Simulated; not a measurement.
## Data sheet: SiO₂ (DFT)

SiO₂:
```xyz
9
Lattice="4.9492 0.0000 0.0000 -2.4746 4.2861 0.0000 0.0000 0.0000 5.4419" Properties=species:S:1:pos:R:3 pbc="T T T"
Si     1.3107     2.2701     0.0000
Si     2.3279     0.0000     1.8140
Si    -1.1639     2.0160     3.6279
O      0.3004     1.7681     4.2746
O      0.7932     3.6622     0.6467
O     -1.0936     3.1420     2.4607
O      1.3810     1.1442     1.1673
O      2.7750     2.5181     4.7952
O      3.2678     0.6239     2.9812
```

Space group P3_121 (No. 152); conventional cell a = 4.9492 Å, b = 4.9492 Å, c = 5.4419 Å, α = 90.00°, β = 90.00°, γ = 120.00°.

Method: PBEsol (plane waves, PAW). Geometry: relaxed at this level of theory. Other levels are named where they apply.

Cell and energy:

| Quantity | Result |
|---|---|
| Volume per atom | 12.83 Å³ |
| Density | 2.59 g/cm³ |
| Formation energy from the elements (no fitted shifts) | -271 kJ/mol of atoms |

Electronic structure:

| Quantity | Result |
|---|---|
| Band gap | 5.72 eV (indirect) |
| Valence-band maximum | at K |
| Conduction-band minimum | at Γ |
| Smallest direct gap on the standard path | 6.01 eV |
| Electron effective mass | 0.50 mₑ (isotropic) |
| HSE06 gap on the PBEsol cell | 7.67 eV |

Mechanics:

| Item | Value |
|---|---|
| Bulk modulus (Birch–Murnaghan fit) | 31.6 GPa |
| Pressure derivative B′ | 5.8 |
| Elastic constants (relaxed ions, GPa) | C11 = 75.7, C12 = 4.7, C13 = 8.4, C14 = -17.6, C33 = 93.0, C44 = 53.3 |
| Mechanical stability | stable (all eigenvalues of C positive) |
| Hill bulk and shear moduli | 31.7 and 39.7 GPa |
| Young's modulus | 84.0 GPa |
| Poisson's ratio | 0.06 |
| Debye temperature from the elastic constants | 542 K |
| Piezoelectric stress constants (proper, relaxed ions, C/m²) | e11 = 0.17, e12 = e26 = -0.17, e14 = -0.04, e25 = 0.04 |

Dielectric response:

| Quantity | Value |
|---|---|
| Electronic dielectric constant ε∞ (DFPT) | 2.49 (xx = yy), 2.52 (zz) |
| Static dielectric constant ε0 (ions relaxed, cell fixed) | 4.63 (xx = yy), 4.85 (zz) |
| Born charges (a third of the trace) | Si +3.38, O -1.69 e |
| Largest static χ(2) component | 0.94 pm/V |

Phonons:

| Item | Value |
|---|---|
| Highest zone-centre frequency (without LO–TO term) | 1135 cm^-1 |
| Zone-centre stability | no imaginary mode at Γ |
| Dynamical stability on the path | unstable, down to 15i cm⁻¹ |

The cell was relaxed with PBEsol under the symmetry of its start. Signs of piezoelectric constants follow the polarity of the cell as given. The references are the lowest solids computed at this level, not always the standard phases (solids in place of the gases).

Potentials: the earlier of the program's two PAW sets. The files were generated under PBE; for other functionals the program regenerates the frozen cores, and for LDA and PBEsol the local potential too.
